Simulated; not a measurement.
# Property card for Ni

Ni:
```
Ni
1.0
   -1.37797     1.37797     1.37797
    1.37797    -1.37797     1.37797
    1.37797     1.37797    -1.37797
Ni
1
Direct
  0.00000   0.00000   0.00000
```
The run is spin-polarised; directions of the spins, atom by atom: ↑.

Space group Im-3m (No. 229), bcc (W type); conventional cell a = b = c = 2.7559 Å, α = β = γ = 90.00°.

Method: PBEsol (plane waves, PAW). The cell and atoms are relaxed at this level. Other levels are named where they apply.

**Cell and energy**

```json
{
  "volume_per_atom": "10.47 Å³",
  "density": "9.31 g/cm³"
}
```

**Electronic structure**

```json
{
  "electronic_character": "metallic (no gap)",
  "Density of states at the Fermi level": "1.4 states/eV per atom (mean over ±0.08 eV)"
}
```

**Magnetism**

```json
{
 "magnetic_order": "ferromagnetic",
 "net_moment": "0.53 μB per atom"
}
```

**Mechanics**

```json
{
  "Bulk modulus (Birch–Murnaghan fit)": "218 GPa",
  "Pressure derivative B′": "4.2",
  "Elastic constants (relaxed ions, GPa)": "C11 = 165, C12 = 245, C44 = 169",
  "mechanical_stability": "unstable (C has a negative eigenvalue)"
}
```

The first step of the workflow began from a Materials Project structure, measured or hypothetical; the Crystallography Open Database copy checked does not list it. It is not the phase usual at ambient conditions (space group No. 225). Symmetry was held in the PBEsol relaxation. Magnetic state: ferromagnetic, chosen from 3 collinear starts compared on coarse meshes (ties went to the first, and starts can fall back to one state), not a proven ground state. As this level gives no gap, shear constants depend on the k-mesh and smearing (Fermi–Dirac, 0.1 eV here).

Potentials: the earlier of the program's two PAW sets. The files were generated under PBE; for other functionals the program regenerates the frozen cores, and for LDA and PBEsol the local potential too.
